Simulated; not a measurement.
Relaxed KNbO₃ (cubic perovskite):

```
KNbO3
1.0
    4.02662     0.00000     0.00000
    0.00000     4.02662     0.00000
    0.00000     0.00000     4.02662
K Nb O
1 1 3
Cartesian
  0.00000   0.00000   0.00000
  2.01331   2.01331   2.01331
  0.00000   2.01331   2.01331
  2.01331   2.01331   0.00000
  2.01331   0.00000   2.01331
```

Scan: atom 1 (K, nearest neighbour O at 2.847 Å; its periodic images, 4.0 Å or more away, move with it) is displaced along Cartesian z, direction (0.000, 0.000, 1.000) in Cartesian axes, by s. The other atoms stay.

These are PBE (plane waves to 420 eV, PAW, scalar-relativistic) values and carry that method's errors. k mesh 7×7×7 (Γ-centred), Fermi-Dirac smearing 0.05 eV. Energies are smeared free energies. KNbO3 is run without spin polarisation. KNbO3 was relaxed with its symmetry unable to fall. The PAW data are the program's earlier set. This is a high-temperature form of KNbO3. The zero of ΔE is the undisplaced structure.

```
s (Å)   ΔE (meV/cell)
------  -------------
-0.570            640
-0.456            399
-0.342            219
-0.228             96
-0.114             24
0.000               0
0.114              24
0.228              96
0.342             219
0.456             399
0.570             640
```

Q: What force constant k = d²E/ds² at s = 0 does the table give?

A: 3.6 eV/Å². It is the second difference of the nearest points, corrected with the next pair.

Q: With k = 3.63 eV/Å² from the forces, is the well harmonic out to s = 0.570 Å?

A: ½ks² = 590 meV/cell against the computed 640 meV/cell, so the well is stiffer than harmonic there.

(For displaced atoms, the force is minus the slope of the energy, and its curvature is a force constant, which sets phonon frequencies.)
